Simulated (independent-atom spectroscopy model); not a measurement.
## Simulated characterisation of ThV₂PbO₈

Density 5.948 g/cm³ (from a DFT-relaxed cell); formula mass 669 g/mol; mass fractions Th 34.7 %, V 15.2 %, Pb 31.0 %, O 19.1 %.

**X-ray fluorescence.** Calculated with the Sherman equation for a thick sample under monochromatic light: primary fluorescence only, ideal detector. Only a fixed set of main lines is modelled (Kα, Kβ; from Sc Lℓ, Lη, Lα, Lβ1-4,6,15, Lγ1-3; from Gd Mα and Mβ, which are rough), and Siegbahn partners within 80 eV are merged at their weighted mean. Lines under 1 keV or 0.3 % are left out.

Conditions: 20.216 keV photons, incidence 90°, take-off 30° from the surface.

```tsv
energy (keV)	assignment	relative intensity	depth (μm)
2.347	Pb Mα1,2	1.2	0.90
2.444	Pb Mβ	0.74	0.99
2.996	Th Mα1,2	1.9	0.85
3.147	Th Mβ	1.4	0.87
4.950	V Kα1,2	1.9	1.4
9.184	Pb Lℓ	2.2	4.7
10.450	Pb Lα2	5.4	6.2
10.551	Pb Lα1	48.9	6.3
11.118	Th Lℓ	5.1	7.0
11.349	Pb Lη	0.97	7.2
12.142	Pb Lβ6	0.92	8.2
12.307	Pb Lβ4	3.9	8.4
12.614	Pb Lβ1	43.4	8.8
12.620	Pb Lβ2,15	14.6	8.8
12.794	Pb Lβ3	4.5	9.0
12.809	Th Lα2	11.1	9.0
12.968	Th Lα1	100.0	9.2
14.511	Th Lη	2.0	8.6
14.765	Pb Lγ1	8.9	8.8
14.970	Th Lβ6	1.7	9.1
15.097	Pb Lγ2	1.1	9.2
15.216	Pb Lγ3	1.2	8.2
15.619	Th Lβ2,15	21.3	8.5
16.202	Th Lβ1	72.7	8.5
18.980	Th Lγ1	17.5	9.3
```

The depth is the 1/e sampling depth of each line in this geometry.

**Electron-excited X-ray lines.** Calculated thin-foil intensities (RBEB ionisation, xraylib yields and rates) for an ideal detector. Only a fixed set of main lines is modelled (Kα, Kβ; from Sc Lℓ, Lη, Lα, Lβ1-4,6,15, Lγ1-3; from Gd Mα and Mβ, which are rough), and Siegbahn partners within 80 eV are merged at their weighted mean. Lines under 0.5 % are left out.

Conditions: 200 keV beam, spectrum up to 20 keV.

```
energy (keV)  assignment  relative intensity
       0.446        V Lℓ                 4.8
       0.454        V Lη                 1.6
       0.511     V Lα1,2                19.0
       0.518       V Lβ1                 6.6
       0.525     O Kα1,2               100.0
       0.590     V Lβ3,4                 1.7
       2.347    Pb Mα1,2                39.7
       2.444       Pb Mβ                20.5
       2.996    Th Mα1,2                44.6
       3.147       Th Mβ                26.1
       4.950     V Kα1,2                50.5
       5.427     V Kβ1,3                 6.7
       9.184       Pb Lℓ                 1.3
      10.450      Pb Lα2                 2.5
      10.551      Pb Lα1                21.9
      11.118       Th Lℓ                 1.3
      12.307      Pb Lβ4                 1.1
      12.614      Pb Lβ1                 8.4
      12.620   Pb Lβ2,15                 4.7
      12.794      Pb Lβ3                 1.2
      12.809      Th Lα2                 2.2
      12.968      Th Lα1                19.3
      14.765      Pb Lγ1                 1.7
      15.619   Th Lβ2,15                 4.4
      15.641      Th Lβ4                0.94
      16.202      Th Lβ1                 6.9
      16.426      Th Lβ3                0.86
      18.980      Th Lγ1                 1.5
```
